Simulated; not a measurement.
## AcP (rocksalt structure)

Computed with an electronic-structure code (plane waves, PAW, 600 eV cutoff): r²SCAN, scalar-relativistic, no spin polarisation, Γ-centred 10×10×10 mesh, 0.05 eV Gaussian smearing. The datasets are the program's generated set soft_2.

```
Ac P
1.0
     0.00000    3.15649    3.15649
     3.15649    0.00000    3.15649
     3.15649    3.15649    0.00000
Ac P
1 1
Cartesian
  3.1565 3.1565 3.1565
  0.0000 0.0000 0.0000
```

The structure was built from a prototype; whether the compound forms in it isn't claimed.

Elastic constants come from the stress of slightly strained cells with relaxed atoms, in GPa, Voigt order xx, yy, zz, yz, xz, xy in the Cartesian frame of the vectors above.

```
156.4  26.2  26.2   0.0   0.0   0.0
 26.2 156.4  26.2   0.0   0.0   0.0
 26.2  26.2 156.4   0.0   0.0   0.0
  0.0   0.0   0.0  34.3   0.0   0.0
  0.0   0.0   0.0   0.0  34.3   0.0
  0.0   0.0   0.0   0.0   0.0  34.3
```

Work out the Voigt, Reuss and Hill moduli.

Voigt: K = (C11 + C22 + C33 + 2(C12 + C13 + C23))/9 = 70 GPa, G = (C11 + C22 + C33 − C12 − C13 − C23 + 3(C44 + C55 + C66))/15 = 47 GPa. Reuss, from the compliances S = C⁻¹: K = 70 GPa, G = 42 GPa. Hill means: K = 70 GPa, G = 44 GPa.

And Young's modulus, Poisson's ratio, Pugh's ratio and the anisotropy?

E = 9KG/(3K + G) = 110 GPa, ν = (3K − 2G)/(6K + 2G) = 0.24, K/G = 1.57 (under the 1.75 that Pugh's rule, made for metals, takes as the line between brittle and ductile), universal anisotropy index 5G_V/G_R + K_V/K_R − 6 = 0.51. The eigenvalues of C are 34, 34, 34, 130, 130, 209 GPa, all positive.

What sound velocities and Debye temperature follow for a polycrystal?

With a density of 6.811 g/cm³ (mean mass 129.0 u, 31.45 Å³/atom), K = 69.6 and G = 44.4 GPa from the unrounded constants, v_l = √((K + 4G/3)/ρ) = 4350 m/s and v_t = √(G/ρ) = 2550 m/s. The mean [(1/v_l³ + 2/v_t³)/3]^(−1/3) is 2830 m/s, and θ_D = (ħ/k_B)(6π²/V)^(1/3) v_m ≈ 270 K, with V the volume an atom. This is the low-temperature, elastic estimate.

For a cubic crystal three numbers say it all: C11 = 156.4, C12 = 26.2, C44 = 34.3 GPa. K = (C11 + 2C12)/3 = 69.6 GPa. The two shear moduli are C44 and C′ = (C11 − C12)/2 = 65.1 GPa, so Zener's ratio C44/C′ is 0.53: the crystal is stiffest along ⟨100⟩ and softest along ⟨111⟩. The Cauchy pressure C12 − C44 is -8.1 GPa; pair forces would make it zero if every atom sat on a centre of inversion, as here.

The equation of state, an independent route, gives B0 = 70 GPa, against 70 GPa here.

Cost: 40 s on 2 threads of Intel(R) Xeon(R) Platinum 8488C (Sapphire Rapids), with other jobs on the host, peak memory 0.98 GiB.

These numbers lack spin–orbit coupling.
